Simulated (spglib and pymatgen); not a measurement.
Space group R-3, hexagonal axes (No. 148); a = b = 11.311 Å, c = 4.840 Å, α = β = 90.00°, γ = 120.00°

```tsv
atom	site	symmetry	x	y	z
Se	18f	1	0.0401	0.2035	0.1107
```

Question: List all atoms of the conventional cell.

Answer: 18 atoms, in fractional coordinates:

```tsv
atom	x	y	z
Se	0.0401	0.2035	0.1107
Se	0.1298	0.5033	0.7774
Se	0.1634	0.9599	0.1107
Se	0.1699	0.7068	0.5560
Se	0.2035	0.1634	0.8893
Se	0.2932	0.4632	0.5560
Se	0.3734	0.8702	0.7774
Se	0.4632	0.1699	0.4440
Se	0.4967	0.6266	0.7774
Se	0.5033	0.3734	0.2226
Se	0.5368	0.8301	0.5560
Se	0.6266	0.1298	0.2226
Se	0.7068	0.5368	0.4440
Se	0.7965	0.8366	0.1107
Se	0.8301	0.2932	0.4440
Se	0.8366	0.0401	0.8893
Se	0.8702	0.4967	0.2226
Se	0.9599	0.7965	0.8893
```

The structure is the DFT-relaxed one (GGA, GGA+U or r2SCAN) of Materials Project entry mp-147. (spglib and pymatgen; tolerance 0.01 Å.)
